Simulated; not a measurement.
Raman lines of transverse zone-centre modes from r²SCAN (plane waves, PAW):

ω (cm⁻¹): 765 (m), 773 (vs), 802 (m)

Which compound is it?
A. Tc, hcp (Mg type)
B. TiAl3, I4/mmm (Al on 2b, Al on 4d, Ti on 2a)
C. Sn, β-Sn type
D. SiC, wurtzite

D, SiC, wurtzite

Space group P6_3mc (wurtzite). The cell was relaxed with r²SCAN under the symmetry of its start; phonons on a q-mesh show no instability.

Potentials: the later of the program's two PAW sets.
